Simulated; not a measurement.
ScF₃ (ReO3 type, space group No. 221) at seven volumes, PBEsol in a plane-wave PAW code, scaled uniformly. One row is withheld.

```json
[
 {"V (Å³/atom)": "14.784", "P (GPa)": "?", "gap on the k-mesh (eV)": "?"},
 {"V (Å³/atom)": "15.271", "P (GPa)": "6.84", "gap on the k-mesh (eV)": "6.61"},
 {"V (Å³/atom)": "15.759", "P (GPa)": "3.14", "gap on the k-mesh (eV)": "6.45"},
 {"V (Å³/atom)": "16.246", "P (GPa)": "0.00", "gap on the k-mesh (eV)": "6.29"},
 {"V (Å³/atom)": "16.733", "P (GPa)": "-2.67", "gap on the k-mesh (eV)": "6.14"},
 {"V (Å³/atom)": "17.221", "P (GPa)": "-4.94", "gap on the k-mesh (eV)": "5.99"},
 {"V (Å³/atom)": "17.708", "P (GPa)": "-6.87", "gap on the k-mesh (eV)": "5.84"}
]
```

**Question.** Fit the shown pressures and predict the withheld one.

**Answer.** P = (3/2)B₀(x^(7/2) − x^(5/2))[1 + (3/4)(B′ − 4)(x − 1)] with x = (V₀/V)^(2/3). Least squares on the six rows gives V₀ = 16.246 Å³/atom, B₀ = 96.4 GPa, B′ = 4.42. At V = 14.784, x = 1.0649 and P = 11.20 GPa. The run itself gave 11.20 GPa.

**Question.** Do the same for the gap.

**Answer.** A parabola in y = ln(V/V₀) gives E_g = 6.29 + (-5.2)y + (-1)y² eV; at y = -0.0943 that is 6.77 eV. The run gave 6.77 eV.

Space group Pm-3m (ReO3 type). The workflow started from an entry of the Crystallography Open Database (COD, 300 K), which files this formula under 4 space groups. Its standing as an ambient phase is unchecked. Symmetry was held in the PBEsol relaxation; whether a distortion lowers the energy is not shown. The run is not spin-polarised.

Potentials: the later of the program's two PAW sets.
